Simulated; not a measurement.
Values for one crystal, relaxed and computed with DFT-PBEsol with PAW potentials; other levels are named.

| Quantity | Value |
|---|---|
| Volume per atom | 15.32 Å³ |
| Electronic character | metallic (no gap) |
| Mechanical stability | stable (all eigenvalues of C positive) |
| Young's modulus | 330 GPa |
| Bulk modulus (Birch–Murnaghan fit) | 281 GPa |
| Debye temperature from the elastic constants | 467 K |
| Density of states at the Fermi level | 0.59 states/eV per atom (mean over ±0.08 eV) |

Q: Which of these materials gives this?
(A) Mo, bcc (W type)
(B) Bi, A7 (α-As type)
(C) Ta, bcc (W type)
(D) Ba, bcc (W type)

A: A, Mo, bcc (W type)

Space group Im-3m (bcc (W type)). Symmetry was held in the PBEsol relaxation. No spin polarisation was allowed. As this level gives no gap, shear constants depend on the k-mesh and smearing (Fermi–Dirac, 0.1 eV here). Spin–orbit coupling is left out wherever it is not named.

Potentials: the earlier of the program's two PAW sets. The files were generated under PBE; for other functionals the program regenerates the frozen cores, and for LDA and PBEsol the local potential too.
